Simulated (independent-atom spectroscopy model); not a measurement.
## X-ray fluorescence of TiB

Material: TiB, density 4.567 g/cm³ (from a cell in the Crystallography Open Database). Calculated with the Sherman equation for a thick sample under monochromatic light: primary fluorescence only, ideal detector. Only a fixed set of main lines is modelled (Kα, Kβ; from Sc Lℓ, Lη, Lα, Lβ1-4,6,15, Lγ1-3; from Gd Mα and Mβ, which are rough), and Siegbahn partners within 80 eV are merged at their weighted mean. Lines under 1 keV or 0.3 % are left out.

Input settings:

```yaml
task: "xrf"
elements: ["Ti", "B"]
counts: [1, 1]
density: 4.567   # g/cm^3
photon_energy: 8.048   # keV
incidence_angle: 60   # deg
take_off_angle: 40   # deg
```

Conditions: 8.048 keV photons, incidence 60°, take-off 40° from the surface.

```
energy (keV)  assignment  relative intensity  depth (μm)
       4.509    Ti Kα1,2               100.0         6.6
       4.932    Ti Kβ1,3                14.4         7.3
```

The depth is the 1/e sampling depth of each line in this geometry.

No peak is listed for B: its lines are not excited, lie outside the range or fall under the cut.
